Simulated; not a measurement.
How far is this CaCl2 from the hull?

Computed with an electronic-structure code, DFT PBE, scalar-relativistic, plane waves, PAW. All cells share a 420 eV cutoff and Γ-centred k meshes spaced at most about 0.3 Å⁻¹ (2π included). No spin polarisation.

Energies over the elements count from the elements' standard structures at the same level (Cl₂ as a molecule), with no fitted energy shifts.

Temperature and zero-point effects are left out. No dispersion correction is applied, so the spacing and binding between layers, chains or molecules are poorly described (P4_2/mmc), and this can change margins and order among such cells.

The competitors are the elements and 2 reference phases of this chemical system (from databases or known types: CaCl, CaCl2), relaxed at the same level; other known phases may be missing.

The candidate was reached from: AuI2 type (P4_2/mmc).

```
CELL_PARAMETERS angstrom
4.50402 0.00000 0.00000
0.00000 4.50402 0.00000
0.00000 0.00000 14.53915
ATOMIC_POSITIONS crystal
Ca 0.00000 0.00000 0.75000
Ca 0.00000 0.00000 0.25000
Cl 0.00000 0.50000 0.84336
Cl 0.50000 0.00000 0.34336
Cl 0.50000 0.00000 0.65664
Cl 0.00000 0.50000 0.15664
```

Question: Where does it stand against these competitors?

Answer: Not the lowest form: another structure of the same formula lies lower. Its formation energy is -2.258 eV/atom. The lowest competing phase at this composition is this:

| phase | space group | source | share of atoms | ΔE_f (eV/atom) |
| --- | --- | --- | --- | --- |
| CaCl2 | Pnnm (No. 58) | COD | 1.0000 | -2.449 |

The candidate lies 191 meV/atom above this phase (192 meV/atom from unrounded values). The candidate matches no cell in the subsets of the Crystallography Open Database and the Materials Project at hand. It is metastable at best. Whether it is a true minimum wasn't tested by phonons.
